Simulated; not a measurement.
A starting guess for PbO2:

```xyz
6
Lattice="4.9577 0.0000 0.0000 0.0000 4.9577 0.0000 0.0000 0.0000 3.3879" Properties=species:S:1:pos:R:3 pbc="T T T"
Pb     0.0000     0.0000     0.0000
Pb     2.4788     2.4788     1.6940
O      1.5230     1.5230     0.0000
O      0.9558     4.0019     1.6940
O      3.4347     3.4347     0.0000
O      4.0019     0.9558     1.6940
```

Problem. What pressure and largest force component does plane-wave PAW PBE find here?

Solution. 8.9 GPa and 0.04 eV/Å.

Problem. Cell and atoms are relaxed under the start's symmetry. What changes?

Solution. The volume grows by 6.7 % and the energy changes by -24 meV/atom; space group P4_2/mnm. Structure at the end of this first relaxation, on a coarse k-mesh:
```xyz
6
Lattice="5.0813 0.0000 0.0000 0.0000 5.0813 0.0000 0.0000 0.0000 3.4405" Properties=species:S:1:pos:R:3 pbc="T T T"
Pb     0.0000     0.0000     0.0000
Pb     2.5406     2.5406     1.7202
O      1.5652     1.5652     0.0000
O      0.9754     4.1059     1.7202
O      3.5160     3.5160     0.0000
O      4.1059     0.9754     1.7202
```

The PBE relaxation kept the symmetry of its start. Spin–orbit coupling is left out wherever it is not named.

Potentials: the later of the program's two PAW sets.
